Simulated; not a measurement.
One crystal and one scan (energy against volume) at two levels, PBE (plane waves to 420 eV, PAW, scalar-relativistic) and r2SCAN (plane waves to 500 eV, PAW, scalar-relativistic), each from its own relaxed cell and on its own mesh.

The crystal is hypothetical WSe2 (fluorite type, space group Fm-3m); the cell is scaled evenly about its relaxed volume V₀.

The energy includes the smearing's −TS. Relaxed WSe2 ends ferromagnetic. Spin-orbit coupling is left out, though W is heavy. WSe2 was placed on the fluorite prototype; in this space group it isn't among the measured cells at hand, so it is a hypothetical phase, unless it forms under other conditions; the measured ambient cells at hand have space group No. 194. WSe2 was relaxed with its symmetry unable to fall. Other magnetic orders were not checked, so this need not be the ground state. (PBE) Relaxed WSe2 ends ferromagnetic. (r2SCAN) Relaxed WSe2 ends ferromagnetic. Both scans cover V/V₀ from 0.940 to 1.060.

```tsv
quantity	run 1	run 2
Lattice constant a (Å)	6.262	6.266
Magnetic moment of the relaxed cell (μB/cell)	1.90	1.82
Pressure at the smallest volume (GPa)	8.2	7.8
Bulk modulus B₀ (third-order Birch-Murnaghan fit) (GPa)	113.8	111.9
Pressure derivative B₀′ (fit)	4.7	4.1
Pressure for 5 % compression (fit) (GPa)	6.6	6.4
```

**Question.** Which run is which level?

**Answer.** Run 2 is PBE, run 1 is r2SCAN. PBE gives the lower value for: magnetic moment of the relaxed cell; pressure at the smallest volume; bulk modulus B₀; pressure derivative B₀′. They agree on: lattice constant a (within 0.2 %). Neither level is exact: the differences show how much the result hangs on the functional.

(Under strain, the slope of the energy per volume gives the stress and its curvature an elastic modulus.)
